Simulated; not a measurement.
## Th3Ir (antiAuCu3 structure)

The computed numbers are results of PBEsol, scalar-relativistic (no spin polarisation) in a plane-wave PAW code at 420 eV, Γ-centred 8×8×8 mesh, 0.05 eV Gaussian smearing. The datasets are the program's generated set soft_2.

```cif
data_structure
_symmetry_space_group_name_H-M 'Pm-3m'
_symmetry_Int_Tables_number 221
_cell_length_a 4.6777
_cell_length_b 4.6777
_cell_length_c 4.6777
_cell_angle_alpha 90.000
_cell_angle_beta 90.000
_cell_angle_gamma 90.000
_cell_volume 102.35
loop_
_atom_site_label
_atom_site_type_symbol
_atom_site_symmetry_multiplicity
_atom_site_Wyckoff_symbol
_atom_site_fract_x
_atom_site_fract_y
_atom_site_fract_z
_atom_site_occupancy
Th1 Th 3 c 0.00000 0.50000 0.50000 1
Ir1 Ir 1 a 0.00000 0.00000 0.00000 1
```

This is a trial structure made by placing the elements on a prototype's sites, so it needn't be the stable form.

The cell is relaxed to zero pressure at this level.

The run used a cell of 4 atoms; the mesh refers to it.

- Volume: 25.59 Å³/atom
- Band gap: zero (metallic)
- f electrons (orthogonalised atomic orbitals): Th 0.62
- Formation energy from the elements (0 K, uncorrected): 0.04 eV/atom (unstable against the elements)
- Bulk modulus (Birch–Murnaghan): 94 GPa
- Pressure derivative B0′: 3.9

Problem. Estimate the density of states at the Fermi level at this level of theory (PBEsol).

Solution. about 2 states/(eV·atom).

With 53 valence electrons in the calculation's cell and no magnetic order, the bands, two electrons each, can't all be full or empty: band theory demands a metal. (Only strong correlation, outside this picture, could make a Mott insulator of it.)

These numbers lack spin–orbit coupling. A displaced or strained copy of the relaxed cell lay 2.2 meV/atom lower, so the structure isn't a true minimum at this level, unless the mesh, which matters in a metal, makes it so.

Run times: 6 of the runs behind this (PBEsol single point; inputs of 4 atoms) took 1.8 to 7.1 s of wall time each (median 1.9 s), on 4 threads (processor not recorded). The program was a development build.
